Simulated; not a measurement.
A plane-wave DFT run (scalar-relativistic PAW potentials unless the input names others): input and command.

```yaml
crystal:
  lattice:
    - [-2.0654422783, 2.0654422783, 4.2231843815]
    - [2.0654422783, -2.0654422783, 4.2231843815]
    - [2.0654422783, 2.0654422783, -4.2231843815]
  atoms:
    - { symbol: Li, position: [0.5, 0.5, 0.0] }
    - { symbol: Li, position: [0.25, 0.75, 0.5] }
    - { symbol: Li, position: [0.75, 0.25, 0.5] }
    - { symbol: Mg, position: [0.0, 0.0, 0.0] }
basis:
  ecutwfc: 420
kpoints:
  mp_grid: { grid: [14, 14, 14] }
hamiltonian:
  xc: pbesol
scf:
  occupations: { method: gaussian, width: 0.1 }
  mixing: { algorithm: broyden, beta: 0.95, ndim: 1, preconditioner: none }
  max_iter: 100
output:
  forces: true
  eigenvalues: true
  stress: true
```

```bash
dft run input.yaml --threads 1 --pin off --max-ram 1331MiB --backend cpu --events-out ev --progress --plain --runs-dir out
```

Abridged log:
```
Basis set: ecut = 420 eV, 1403 PW (Γ), exchange–correlation on 72×72×72 points (8 copies of the dense FFT grid, shifted against one another)
Bands: 14, of which v1, the nominal top of the filled ones, is band 10 counted from 1 (9 counted from 0)
Symmetry: 16 space group operations
k-points: 244 of 2744
SCF iter   1: F=—  HF=-2521.122476 eV  |F-HF|=—  |Δ(HF+E_count)|=         —  Δρ=1.89e-3  dr2=2.16e-3  ethr=1.77e-3  ⟨swp⟩=4.5  Hψ=17410  notcnv=0
SCF iter   2: F=—  HF=-2521.119570 eV  |F-HF|=—  |Δ(HF+E_count)|=   2.91e-3  Δρ=5.57e-4  dr2=4.96e-4  ethr=1.13e-5  ⟨swp⟩=2.0  Hψ=7717  notcnv=0  κ⁻¹=1.0e0(r=1)
SCF iter   3: F=—  HF=-2521.119336 eV  |F-HF|=—  |Δ(HF+E_count)|=   2.34e-4  Δρ=9.11e-5  dr2=1.52e-5  ethr=2.61e-6  ⟨swp⟩=2.2  Hψ=4262  notcnv=0  κ⁻¹=1.0e0(r=1)
SCF iter   4: F=—  HF=-2521.119329 eV  |F-HF|=—  |Δ(HF+E_count)|=   7.38e-6  Δρ=2.58e-5  dr2=1.18e-6  ethr=7.97e-8  ⟨swp⟩=2.0  Hψ=5174  notcnv=0  κ⁻¹=1.0e0(r=1)
SCF iter   5: F=-2521.119328 eV  HF=-2521.119328 eV  |F-HF|=1.80e-8  |Δ(HF+E_count)|=   6.18e-7  Δρ=3.67e-6  dr2=2.92e-8  ethr=5.26e-10  ⟨swp⟩=6.7  Hψ=14648  notcnv=0
SCF 1 converged in 5 iterations: F = -2521.119328 eV  dr2 = 2.92e-8
SCF converged after 5 iterations
Stability not checked: this state was not tested for a lower state beside it, because the mixer in use, unlike msr1, does not test its closes by its own steps (another_mixer; see scf.mixing.algorithm and scf.lower_state_search)
Free energy (F): -2521.119328 eV
Harris-Foulkes:  -2521.119328 eV  (|F-HF|=1.80e-8)
Internal energy: -2521.111464 eV  (E = F + TS)
E sigma→0 (E₀):  -2521.115396 eV
Entropy (-TS):   -0.007864 eV (-1.966 meV/atom)
Fermi energy:    2.861608 eV
--- Forces (eV/Å), atoms counted from 1 ---
  atom   1  Li     0.00000000     0.00000000     0.00000000
  atom   2  Li     0.00000000     0.00000000     0.00000000
  atom   3  Li     0.00000000     0.00000000     0.00000000
  atom   4  Mg     0.00000000     0.00000000     0.00000000
--- Stress (GPa, compression-positive) ---
        2.481129       0.000000       0.000000
        0.000000       2.481129       0.000000
        0.000000       0.000000       2.196478
  P = ⅓ Tr σ = 2.3862 GPa (23.862 kbar)
```

One setting here is unusual or wrong in general: mixing far too strong (scf.mixing: not typed → {"algorithm": "broyden", "beta": 0.95, "ndim": 1, "preconditioner": "none"}). For this cell it did little harm to the result: the run converged in 5 SCF iterations (reference: 6) with an energy at zero smearing within 0.01 meV/atom of the reference's, pressure 2.39 GPa, largest force 0.000 eV/Å, no gap on the mesh. A reference run from the same start on usual settings converged with pressure 2.39 GPa, largest force 0.000 eV/Å, no gap on the mesh.

Of two timed runs behind this (inputs of 4 atoms), the shorter took 9 s of wall time and the longer 9.8 s, on one thread (processor not recorded). Of these: PBEsol single point, 9.8 s. The program was a development build.
